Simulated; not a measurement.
**Acoustic Bragg mirrors: impedance contrast**

A short materials screen. An acoustic mirror alternates quarter-wave layers of high and low impedance; the larger the ratio, the fewer layers.

The yardstick is bcc W. Each row is paired with the reference. Frequency 2 GHz, 2 pairs, polycrystalline averages.

### Data

Where the numbers come from: density: PBEsol, relaxed cell; longitudinal speed: PBEsol, elastic tensor, Hill average.

The figures follow from the printed values by these rules: Z = ρ v_l; layer = v_l/4f; ratio = larger Z over smaller Z; isolation ≈ 20 × 2 × log₁₀(ratio), up to a constant set by the substrate.

| crystal | density (g/cm³) | v_l (km/s) | impedance (MRayl) | quarter wave (nm) | impedance ratio | isolation (dB) |
|---|---|---|---|---|---|---|
| Cd2SnO4 (Pbam, oP14) | 7.65 | 5.27 | 40.32 | 659 | 2.523 | 16 |
| Sn (diamond) | 5.64 | 3.52 | 19.85 | 440 | 5.124 | 28 |
| FeAl (CsCl type) | 5.97 | 7.45 | 44.48 | 931 | 2.287 | 14 |
| Mg2Sn (Fm-3m) | 3.62 | 4.71 | 17.05 | 589 | 5.966 | 31 |
| bcc W, reference | 19.45 | 5.23 | 101.72 | 654 | 1.000 | 0 |
| TiAl3 (I4/mmm) | 3.44 | 8.27 | 28.45 | 1030 | 3.575 | 22 |

Runs started from generated or typed cells of the structure named: Mg2Sn; bcc W; TiAl3. Not checked to be the ambient phase: Cd2SnO4 (Pbam, oP14). Known as low-temperature phases: Sn. Magnetic states: FeAl ferromagnetic, the lowest of the collinear orders tried. Spin–orbit coupling is left out unless named.

### Worked example

Arithmetic for Mg2Sn:

- Z = 3.62 × 4.71 = 17.05 MRayl
- quarter wave: 4.71 km/s/(4 × 2 GHz) = 589 nm
- impedance ratio: larger of 17.05/101.72 and its inverse = 5.966
- isolation: 20 × 2 × log₁₀(5.966) = 31 dB

### Result

By impedance ratio (highest first): Mg2Sn (5.966 ± 0.19), Sn (5.124 ± 0.16), TiAl3 (3.575 ± 0.11), Cd2SnO4 (Pbam, oP14) (2.523 ± 0.080), FeAl (2.287 ± 0.072). The ± follows from allowances picked for this note (density 1 %, longitudinal speed 3 %), carried to first order and added in quadrature, each row's own inputs moving alone; ≈ joins neighbours closer than their two ± added in quadrature.

### Caveats

Sputtered films are textured or amorphous and softer than these crystals; shear waves need a mirror of their own. Where several phases of a formula are at hand, those over 0.1 eV/atom above the lowest were not drawn (by r²SCAN where it compared them, else by the largest value; a layered or molecular lowest phase counts only with a dispersion term); other phases could lie lower still. Rows are a sample by related chemistry or structure, familiar materials first, kept where one row at least reaches a ratio of 2.5. Limits of the draw: impedance over 8 MRayl; for moduli and speeds, an anisotropy index under 2.5, no layered crystals; no unfamiliar magnets, and cubic perovskites only if shown or known to be stable. As a rule kept out of such tables: 4f compounds, open-shell compounds run without a Hubbard term, cells found unstable in the tests at hand, cells close to a higher symmetry, and runs set to a pressure or over 12 % in volume from the crystal's fullest run.
